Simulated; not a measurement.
A run. Input:

Input:
```yaml
crystal:
  lattice:
    - [5.328758366, 0.0, 0.0]
    - [0.0, 5.328758366, 0.0]
    - [0.0, 0.0, 5.328758366]
  atoms:
    - { symbol: Al, position: [0.25, 0.0, 0.5] }
    - { symbol: Al, position: [0.5, 0.25, 0.0] }
    - { symbol: Al, position: [0.5, 0.75, 0.0] }
    - { symbol: Al, position: [0.75, 0.0, 0.5] }
    - { symbol: Al, position: [0.0, 0.5, 0.75] }
    - { symbol: Al, position: [0.0, 0.5, 0.25] }
    - { symbol: N, position: [0.25, 0.5, 0.0] }
    - { symbol: N, position: [0.0, 0.25, 0.5] }
    - { symbol: N, position: [0.0, 0.75, 0.5] }
    - { symbol: N, position: [0.75, 0.5, 0.0] }
    - { symbol: N, position: [0.5, 0.0, 0.75] }
    - { symbol: N, position: [0.5, 0.0, 0.25] }
kpoints:
  mp_grid: { grid: [5, 5, 5] }
hamiltonian:
  xc: r2scan
  pseudopotentials: { kind: paw }
scf:
  occupations: { method: gaussian, width: 0.01 }
relax:
  f_tol: 0.002
  max_steps: 60
  cell: { stress_tol: 0.015 }
output: { eigenvalues: true }
```

Output (shortened):

```
Pseudopotential: Al, paw, valence charge 3
Pseudopotential: N, paw, valence charge 5
Functional definition: r2SCAN
Crystal: 12 atoms, lattice volume = 151.314 Å³
Basis set: ecut = 500 eV, 3887 PW (Γ), exchange–correlation on 160×160×160 points (64 copies of the dense FFT grid, shifted against one another)
Bands: 36, of which v1, the nominal top of the filled ones, is band 24 counted from 1 (23 counted from 0)
Symmetry: 48 space group operations
Space group: Pm-3n (ITA 223), of the structure as read, at distance tolerance 5.3e-5 Å
k-points: 10 of 125
SCF iter   1: F=—  HF=-5568.924904 eV  |F-HF|=—  |Δ(HF+E_count)|=         —  Δρ=6.36e-3  dr2=6.81e-2  dr2_τ=9.75e-1  ethr=1.77e-3  ⟨swp⟩=6.7  Hψ=1785  notcnv=0  defer=13
preconditioner: auto → Resta (q_TF=auto, 2.253 Å⁻¹)
SCF iter   2: F=—  HF=-5569.307822 eV  |F-HF|=—  |Δ(HF+E_count)|=   3.83e-1  Δρ=4.67e-3  dr2=2.38e-2  dr2_τ=8.22e-4  ethr=1.42e-4  ⟨swp⟩=3.1  Hψ=813  notcnv=0  defer=54
SCF iter   3: F=—  HF=-5569.305162 eV  |F-HF|=—  |Δ(HF+E_count)|=   2.66e-3  Δρ=4.66e-4  dr2=3.00e-4  dr2_τ=1.60e-4  ethr=4.95e-5  ⟨swp⟩=3.0  Hψ=610  notcnv=0  defer=54
SCF iter   4: F=—  HF=-5569.305560 eV  |F-HF|=—  |Δ(HF+E_count)|=   3.98e-4  Δρ=1.94e-4  dr2=8.10e-5  dr2_τ=1.96e-6  ethr=6.26e-7  ⟨swp⟩=2.0  Hψ=552  notcnv=0  defer=54
SCF iter   5: F=—  HF=-5569.305628 eV  |F-HF|=—  |Δ(HF+E_count)|=   6.77e-5  Δρ=4.16e-5  dr2=4.30e-6  dr2_τ=1.96e-7  ethr=1.69e-7  ⟨swp⟩=2.0  Hψ=497  notcnv=0  defer=54
SCF iter   6: F=—  HF=-5569.305631 eV  |F-HF|=—  |Δ(HF+E_count)|=   2.90e-6  Δρ=2.23e-5  dr2=8.71e-7  dr2_τ=4.06e-8  ethr=8.95e-9  ⟨swp⟩=2.0  Hψ=486  notcnv=0  defer=54
SCF iter   7: F=-5569.305631 eV  HF=-5569.305631 eV  |F-HF|=8.85e-9  |Δ(HF+E_count)|=   5.86e-8  Δρ=3.45e-6  dr2=1.66e-8  dr2_τ=2.39e-9  ethr=2.08e-10  ⟨swp⟩=12.7  Hψ=1933  notcnv=0
SCF 1 converged in 7 iterations: F = -5569.305631 eV  dr2 = 1.66e-8
relax step   1: F+E_penalty+E_count = -5569.30563081 eV  Δ(F+E_penalty+E_count) = +0.000e0 eV  max|allowed force component| = 1.234e-17 eV/Å  Δτ_max = 0.0000 Å  P = -0.006 GPa  Ω = 151.314 Å³  (7 SCF iters, dr2 threshold 1.00e-7 eV, accepted)
Crystal: 12 atoms, lattice volume = 151.314 Å³
iter 1 solved again at ethr=8.83e-8 eV; its pass at ethr=3.10e-3 eV (dr2=4.24e-5 eV) is discarded
SCF iter   1: F=—  HF=-5569.305633 eV  |F-HF|=—  |Δ(HF+E_count)|=         —  Δρ=3.49e-6  dr2=1.73e-8  dr2_τ=2.47e-9  ethr=8.83e-8  ⟨swp⟩=5.0  Hψ=2995  notcnv=0
preconditioner: auto → Resta (q_TF=auto, 2.253 Å⁻¹)
SCF iter   2: F=—  HF=-5569.305631 eV  |F-HF|=—  |Δ(HF+E_count)|=   1.96e-6  Δρ=1.40e-6  dr2=1.09e-9  dr2_τ=4.16e-10  ethr=3.60e-11  ⟨swp⟩=2.2  Hψ=602  notcnv=0
SCF iter   3: F=—  HF=-5569.305631 eV  |F-HF|=—  |Δ(HF+E_count)|=  4.40e-10  Δρ=6.22e-7  dr2=2.53e-10  dr2_τ=3.08e-11  ethr=2.27e-12  ⟨swp⟩=1.0  Hψ=360  notcnv=0
SCF iter   4: F=-5569.305631 eV  HF=-5569.305631 eV  |F-HF|=6.37e-12  |Δ(HF+E_count)|=  1.62e-10  Δρ=6.04e-8  dr2=4.84e-12  dr2_τ=3.73e-13  ethr=1.00e-12  ⟨swp⟩=5.6  Hψ=1778  notcnv=0
SCF 2 converged in 4 iterations: F = -5569.305631 eV  dr2 = 4.84e-12
relax step   2: F+E_penalty+E_count = -5569.30563082 eV  Δ(F+E_penalty+E_count) = -7.075e-9 eV  max|allowed force component| = 1.791e-17 eV/Å  Δτ_max = 0.0000 Å  P = -0.005 GPa  Ω = 151.314 Å³  stress off target by 5.27e-3 GPa  SCF on the basis re-selected at …
basis re-selected at this cell: Δ(F+E_penalty+E_count) = -7.075e-9 eV, ΔP = +0.000 GPa vs the last step
the relaxation is at rest under the 48 symmetry operations that the run kept from its start: a minimum is not shown …
SCF converged after 4 iterations
Stability not checked: this state was not tested for a lower state beside it, because too few of the mixer's solves of this state at the end of the SCF gave a …
Free energy (F): -5569.305631 eV
Harris-Foulkes:  -5569.305631 eV  (|F-HF|=6.37e-12)
Internal energy: -5569.305631 eV  (E = F + TS)
E sigma→0 (E₀):  -5569.305631 eV
Fermi energy:    6.554498 eV
--- Per-component energies (eV) ---
  E_band       = -28.207651
  E_kinetic    = 962.623144
  E_local      = -1806.186091  (includes V_loc(G=0)·N_el)
  E_nonlocal   = 325.643159
  E_hartree    = 652.831929
  E_xc         = -591.487423
  E_vxc        = -713.786262  (∫ρ·V_xc dr)
  E_paw        = -3614.829458  (= ΣΔE_a)
  E_vpaw       = -141.215945  (= ΣTr[D̂ρ^β])
  E_aug_tail   = 0.000114  (compensation charges beyond the density's cutoff)
  E_vtau       = 39.050339  (kinetic-family band-sum trace: ∫τ·v_τ [+ j·A + Jᵃ·Aᵃ] dr)
  E_ewald      = -1497.362968
  E_core_change = -0.538036  (= ΣΔE_core)
  E_smearing   =  0.000000  (= −TS)
  E_closure    =  0.000000  (closes the sum)
  Σ components = -5569.305631   (vs F -5569.305631, Δ=0.00e0)
  [band-id]    e_kinetic+e_local+e_nonlocal+2·e_hartree+e_vxc+e_vpaw+e_augmentation_tail+e_vtau = -28.207685   (vs E_band -28.207651, Δ=-3.34e-5)
--- Forces (eV/Å), atoms counted from 1 ---
  atom   1  Al     0.00000000     0.00000000     0.00000000
  atom   2  Al     0.00000000     0.00000000     0.00000000
  atom   3  Al     0.00000000     0.00000000     0.00000000
  atom   4  Al     0.00000000     0.00000000     0.00000000
  atom   5  Al     0.00000000     0.00000000     0.00000000
  atom   6  Al     0.00000000     0.00000000     0.00000000
  atom   7  N      0.00000000     0.00000000     0.00000000
  atom   8  N      0.00000000     0.00000000     0.00000000
  atom   9  N      0.00000000     0.00000000     0.00000000
  atom  10  N      0.00000000     0.00000000     0.00000000
  atom  11  N      0.00000000     0.00000000     0.00000000
  atom  12  N      0.00000000     0.00000000     0.00000000
  max |Σ_I F_I| component: 7.95e-18 eV/Å
--- Stress (GPa, compression-positive) ---
       -0.005266       0.000000       0.000000
        0.000000      -0.005266       0.000000
        0.000000       0.000000      -0.005266
  P = ⅓ Tr σ = -0.0053 GPa (-0.053 kbar)
--- Band table (eV; the first three rows and the last of 10) ---
  k-point 0: bands = ["-10.8730", "-9.5493", "-9.5493", "-8.2438", "-8.2438", "-8.2438", "-1.0694", "-1.0694", "-0.2751", "0.2738", "0.2738", "0.2738", "2.5010", "2.5010", "2.5010", "3.3051", "3.3051", "3.3051", "3.7802", "3.7802", "3.7802", "5.0481", …
  k-point 1: bands = ["-10.7634", "-9.6936", "-9.4539", "-8.4171", "-8.2402", "-8.2402", "-1.0658", "-0.9539", "-0.1022", "0.2529", "0.2529", "0.7009", "2.3397", "2.3397", "2.6039", "2.9732", "3.6186", "3.6186", "3.6331", "3.6501", "3.6501", "4.3098", …
  k-point 2: bands = ["-10.4610", "-10.0532", "-9.1853", "-8.8000", "-8.2345", "-8.2345", "-1.0518", "-1.0060", "0.2120", "0.2120", "1.0420", "1.4662", "2.2391", "2.2391", "2.2564", "2.7155", "2.8889", "3.2786", "3.4099", "3.4099", "4.0173", "4.0173", …
  k-point 9: bands = ["-9.7402", "-9.4781", "-9.4781", "-9.0146", "-9.0146", "-8.8820", "0.2642", "0.3680", "0.6315", "0.6315", "0.7865", "1.5394", "1.5394", "2.1399", "2.5762", "2.8402", "2.8402", "3.1501", "3.1501", "3.3063", "3.5801", "3.5801", "3.6836", …
--- Relaxed structure (1 steps of the walk, 1 accepted, 1 SCFs on fresh bases) ---
  F+E_penalty+E_count = -5569.30563082 eV   max|allowed force component| = 1.791e-17 eV/Å   (the final SCF, on the basis selected at the relaxed cell)
  cell:  # Å, volume = 151.3136 Å³
    - [5.328758366, 0.0, 0.0]
    - [0.0, 5.328758366, 0.0]
    - [0.0, 0.0, 5.328758366]
  atoms:
    - { symbol: Al, position: [0.25, 0.0, 0.5] }
    - { symbol: Al, position: [0.5, 0.25, 0.0] }
    - { symbol: Al, position: [0.5, 0.75, 0.0] }
    - { symbol: Al, position: [0.75, 0.0, 0.5] }
    - { symbol: Al, position: [0.0, 0.5, 0.75] }
    - { symbol: Al, position: [0.0, 0.5, 0.25] }
    - { symbol: N, position: [0.25, 0.5, 0.0] }
    - { symbol: N, position: [0.0, 0.25, 0.5] }
    - { symbol: N, position: [0.0, 0.75, 0.5] }
    - { symbol: N, position: [0.75, 0.5, 0.0] }
    - { symbol: N, position: [0.5, 0.0, 0.75] }
    - { symbol: N, position: [0.5, 0.0, 0.25] }
```

Cost: about 16 core-seconds (a rough figure) on shared cores.

The start of the workflow was typed in or built on a structure type; neither database checked (COD, Materials Project) lists it. It is not the phase usual at ambient conditions (wurtzite, space group No. 186). The cell was relaxed with r²SCAN under the symmetry of its start; whether a distortion lowers the energy is not shown.

Potentials: the later of the program's two PAW sets.

The program is a plane-wave DFT code.
